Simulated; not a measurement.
GaP in space group P4_2/mmc (No. 131; Ga on 2c, P on 2e) at seven volumes, DFT-r²SCAN with PAW potentials, shape and atoms relaxed at each. One row is withheld.

```csv
V (Å³/atom),P (GPa)
18.959,?
19.584,4.53
20.209,2.00
20.835,0.03
21.460,-1.55
22.085,-3.03
22.710,-4.17
```

Question: Fit the shown pressures and predict the withheld one.

Answer: P = (3/2)B₀(x^(7/2) − x^(5/2))[1 + (3/4)(B′ − 4)(x − 1)] with x = (V₀/V)^(2/3). Least squares on the six rows gives V₀ = 20.850 Å³/atom, B₀ = 60.9 GPa, B′ = 5.27. At V = 18.959, x = 1.0654 and P = 7.44 GPa. The run itself gave 6.73 GPa.

A made-up cell: these elements were put on the sites of a structure type; neither database checked (COD, Materials Project) lists it. It is not the phase usual at ambient conditions (space group No. 216). The cell was relaxed with r²SCAN under the symmetry of its start; whether a distortion lowers the energy is not shown. Scalar-relativistic: spin–orbit coupling is off unless named, which matters more the heavier the elements.

Potentials: the later of the program's two PAW sets.
